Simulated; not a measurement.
# Ti3Cd: what symmetry allows forces and stress to be

```yaml
crystal:
  lattice:
    - [4.07197, 0.00000, 0.07937]
    - [0.00000, 3.94744, 0.00000]
    - [0.07937, 0.00000, 4.07197]
  atoms:
    - { symbol: Ti, position: [0.00000, 0.48978, 0.50000] }
    - { symbol: Ti, position: [0.50000, 0.00000, 0.50000] }
    - { symbol: Ti, position: [0.50000, 0.51022, 0.00000] }
    - { symbol: Cd, position: [0.00000, 0.00000, 0.00000] }
```

Theory: DFT PBEsol, scalar-relativistic, plane waves, PAW.

Settings: cutoff 420 eV, Γ-centred mesh 10×10×10 on the computed 4-atom cell, Gaussian smearing of 0.10 eV; no spin polarisation.

This distorted cell has space group C222, with 4 operations.

Question: Without a calculation: in which directions can each atom feel a force?

Answer: A force must be left unchanged by every operation that keeps its atom in place, so it lies in the space that those operations leave fixed. Atoms that the group maps onto each other feel forces of one size.
```tsv
atom	site symmetry	operations at the site	equivalent to atom	allowed force (Cartesian)
Ti1	..2	2	1	along (0.00, 1.00, 0.00)
Ti2	222	4	2	none
Ti3	..2	2	1	along (0.00, 1.00, 0.00)
Cd4	222	4	4	none
```

That leaves 1 independent force component of 12. A relaxation in this cell that keeps the symmetry moves the atoms in these directions alone.

Question: And the stress tensor?

Answer: It must be invariant under the point group, which leaves 3 independent components: yz, xy vanish; xx = zz.

Question: Do the computed values obey this?

Answer: Yes. Forces (eV/Å):
```
Ti1  0.000  0.396  0.000
Ti2  0.000  0.000  0.000
Ti3  0.000 -0.396  0.000
Cd4  0.000  0.000  0.000
```

Stress (GPa, compression positive, xx yy zz yz xz xy): 5.04 7.31 5.04 0.00 -2.89 0.00. The program imposes the same operations on density, forces and stress, so this confirms the analysis and is no independent test of the calculation.

Time and hardware: the PBEsol single point behind this (4 atoms in its input) needed 20 s on one thread (processor not recorded). The program was a development build.
